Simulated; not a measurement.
PdCl₂ in space group Pnnm (No. 58; Pd on 2b, Cl on 4g), plane-wave PAW LDA. The conduction-band minimum lies on the Γ–Z line, 54 % of the way from Γ, with 2 equivalent valleys. Second derivatives d²E/dk² of the lowest band at one valley (eV·Å²), along Cartesian directions:

```tsv
direction	d²E/dk²
[100]	1.884
[010]	10.02
[001]	20.75
[110]	5.953
[101]	11.32
[011]	15.38
```

### Question
Find the principal effective masses, the density-of-states mass and the conductivity mass.

### Answer
Off-diagonal terms follow from H_xy = H[110] − (H_xx + H_yy)/2, and m*/mₑ = 7.620 eV·Å² over each eigenvalue: 0.37, 0.76, 4.0. One valley's DOS mass (m₁m₂m₃)^(1/3) = 1.0, conductivity mass 3/(Σ 1/mᵢ) = 0.70 mₑ.

### Question
What effective density of states Nc follows at 300 K for parabolic valleys?

### Answer
Nc = 2.509e19 × 2 × (1.0)^(3/2) ≈ 5.0e19 cm⁻³.

The workflow started from a Materials Project entry (that database holds measured and hypothetical structures alike); the Crystallography Open Database files this formula in space group No. 58, but the cells were not matched. Its standing as an ambient phase is unchecked. The LDA relaxation kept the symmetry of its start; whether a distortion lowers the energy is not shown. The run is not spin-polarised. A crystal of weakly bound chains computed without a dispersion correction: the cell and the soft elastic constants depend strongly on that. Scalar-relativistic: spin–orbit coupling is off unless named, which matters more the heavier the elements.

Potentials: the later of the program's two PAW sets.

Edges and masses are those of Kohn–Sham bands, whose gap is no quasiparticle gap.
